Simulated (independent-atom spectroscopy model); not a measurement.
X-ray reflectivity of MoS₂ / ZrO₂ / SiC / WS₂ / Al₂O₃

Calculated: specular X-ray reflectivity by Parratt recursion with Névot-Croce roughness and Henke factors; no beam divergence or background; θ is the grazing angle of incidence, not 2θ. Photon energy 6930.3 eV; layers from the top.

```
layer  density (g/cm³)  thickness (nm)  roughness of its top (nm)
 MoS₂              4.7            2.45                       0.64
 ZrO₂             5.42            14.1                       0.82
  SiC             2.76              14                       0.13
  WS₂             6.96               6                       0.32
Al₂O₃             3.95       substrate                       0.71
```

(θ (°), log₁₀ R): (0.080, -0.01), (0.110, -0.02), (0.140, -0.02), (0.170, -0.03), (0.200, -0.04), (0.230, -0.04), (0.260, -0.05), (0.290, -0.07), (0.320, -0.12), (0.350, -0.17), (0.380, -0.21), (0.410, -0.46), (0.440, -1.73), (0.470, -1.18), (0.500, -1.23), (0.530, -2.62), (0.560, -1.62), (0.590, -1.21), (0.620, -1.29), (0.650, -1.75), (0.680, -3.17), (0.710, -2.49), (0.740, -2.24), (0.770, -2.58), (0.800, -3.44), (0.830, -2.72), (0.860, -2.39), (0.890, -2.38), (0.920, -2.58), (0.950, -2.98), (0.980, -3.84), (1.010, -3.94), (1.040, -3.14), (1.070, -2.91), (1.100, -3.00), (1.130, -3.43), (1.160, -3.95), (1.190, -3.35), (1.220, -3.10), (1.250, -3.19), (1.280, -3.57), (1.310, -3.73), (1.340, -3.33), (1.370, -3.17), (1.400, -3.27), (1.430, -3.68), (1.460, -4.72), (1.490, -4.20), (1.520, -3.80), (1.550, -3.82)

The reflectivity stays below one half from 0.41° on. Away from its ends the grid shows 8 minima deeper than 0.02 in log₁₀ R, and log₁₀ R is -3.8 at 1.55°.
